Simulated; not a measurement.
A starting guess for C:

```yaml
crystal:
  lattice:
    - [3.44500, 1.98897, 3.40000]
    - [-3.44500, 1.98897, 3.40000]
    - [0.00000, -3.97794, 3.40000]
  atoms:
    - { symbol: C, position: [0.00000, 0.79245, 0.20755] }
    - { symbol: C, position: [0.00000, 0.58853, 0.41147] }
    - { symbol: C, position: [0.20755, 0.79245, 0.00000] }
    - { symbol: C, position: [0.41147, 0.58853, 0.00000] }
    - { symbol: C, position: [0.20755, 0.00000, 0.79245] }
    - { symbol: C, position: [0.41147, 0.00000, 0.58853] }
    - { symbol: C, position: [0.00000, 0.20755, 0.79245] }
    - { symbol: C, position: [0.00000, 0.41147, 0.58853] }
    - { symbol: C, position: [0.79245, 0.20755, 0.00000] }
    - { symbol: C, position: [0.58853, 0.41147, 0.00000] }
    - { symbol: C, position: [0.79245, 0.00000, 0.20755] }
    - { symbol: C, position: [0.58853, 0.00000, 0.41147] }
```

What pressure and largest force component does r²SCAN+D4 (plane waves, PAW) find here?

-3.9 GPa and 0.44 eV/Å.

Cell and atoms are relaxed under the start's symmetry. What changes?

The volume shrinks by 2.4 % and the energy changes by -3 meV/atom; space group R-3m. Structure at the end of this first relaxation, on a coarse k-mesh:
```yaml
crystal:
  lattice:
    - [3.42254, 1.97601, 3.36128]
    - [-3.42254, 1.97601, 3.36128]
    - [0.00000, -3.95201, 3.36128]
  atoms:
    - { symbol: C, position: [0.00000, 0.79328, 0.20672] }
    - { symbol: C, position: [0.00000, 0.58855, 0.41145] }
    - { symbol: C, position: [0.20672, 0.79328, 0.00000] }
    - { symbol: C, position: [0.41145, 0.58855, 0.00000] }
    - { symbol: C, position: [0.20672, 0.00000, 0.79328] }
    - { symbol: C, position: [0.41145, 0.00000, 0.58855] }
    - { symbol: C, position: [0.00000, 0.20672, 0.79328] }
    - { symbol: C, position: [0.00000, 0.41145, 0.58855] }
    - { symbol: C, position: [0.79328, 0.20672, 0.00000] }
    - { symbol: C, position: [0.58855, 0.41145, 0.00000] }
    - { symbol: C, position: [0.79328, 0.00000, 0.20672] }
    - { symbol: C, position: [0.58855, 0.00000, 0.41145] }
```

The start is a hypothetical stack, built by geometry, of flat γ-graphyne sheets: six-membered carbon rings joined by C≡C links. It is not rhombohedral graphite, which has the same space group. It is not the phase usual at ambient conditions (space group No. 194, 227). The r²SCAN+D4 relaxation kept the symmetry of its start; whether a distortion lowers the energy is not shown.

Potentials: the later of the program's two PAW sets.
